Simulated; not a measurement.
# Two inputs for MgMnCd6O8

Cell: a computed structure from the Materials Project (it need not be an observed phase).

```cif
data_MgMnCd6O8
_symmetry_space_group_name_H-M 'Fm-3m'
_symmetry_Int_Tables_number 225
_cell_length_a 9.4215
_cell_length_b 9.4215
_cell_length_c 9.4215
_cell_angle_alpha 90.000
_cell_angle_beta 90.000
_cell_angle_gamma 90.000
loop_
_atom_site_label
_atom_site_type_symbol
_atom_site_symmetry_multiplicity
_atom_site_Wyckoff_symbol
_atom_site_fract_x
_atom_site_fract_y
_atom_site_fract_z
Mg Mg 4 b 0.5000 0.5000 0.5000
Mn Mn 4 a 0.0000 0.0000 0.0000
Cd Cd 24 d 0.0000 0.2500 0.2500
O9 O 24 e 0.2550 0.5000 0.5000
O10 O 8 c 0.2500 0.2500 0.2500
```

One atom of each set is listed; the run and its k-mesh use a cell of 16 atoms with edges of 6.66, 6.66, 6.66 Å.

Reference run. Level of theory: DFT, PBE, plane waves and PAW, scalar-relativistic, collinear spin, 420 eV cutoff, Γ-centred 6×6×6 k-points, Fermi–Dirac smearing 0.05 eV. Start moments as typed (μB): 5 on each Mn, none on the rest.

Problem. The input is changed as follows: `hamiltonian.xc`: pbe → revpbe; `hamiltonian.hubbard`: not typed → {sites: [{species: Mn, l: d, u_eff: 3.0}], double_counting: fll}; `scf.occupations.method`: fermi_dirac → cold; `scf.occupations.width`: 0.05 → 0.001. What happens to V_zz (10²¹ V/m²) and η?

Solution. 

```csv
site,V_zz reference,η reference,V_zz changed,η changed
Mn,0.00,–,0.00,–
Cd,-0.72,0.68,-0.78,0.71
O9,-1.24,0.00,-1.47,0.00
```

The largest change of V_zz is on O9, from -1.24 to -1.47. Other sites without a gradient aren't listed. SCF iterations: 12 and 14. New warnings: filled band counts differ across k points, stability check not made.

On the reference run: With no gap above 0.1 eV, as in a metal, the gradients can converge slowly in k. Without spin–orbit coupling (the program notes it for Cd) the gradients can shift by some per cent, and by up to a factor of two, as the program warns. Semilocal functionals can leave a metal where correlation in the d or f shell opens a gap in the real compound, and that would change the values at and beside Mn. All moments are parallel here, as the start or the cell imposes; many such compounds order antiparallel, where fields and spin densities carried over to other atoms largely cancel. The magnetic order is the one that the run reached from its start moments, not necessarily the measured one.

Run times: two timed runs behind this (inputs of 16 atoms) took 1.8 min of wall time each, on one thread of Arm Neoverse V2. Launch command: `dft run input.yaml --threads 1 --pin off --max-ram 3072MiB --backend cpu --events-out ev --progress --plain --runs-dir out`. The hosts were shared, so the times are rough. The program was a development build.
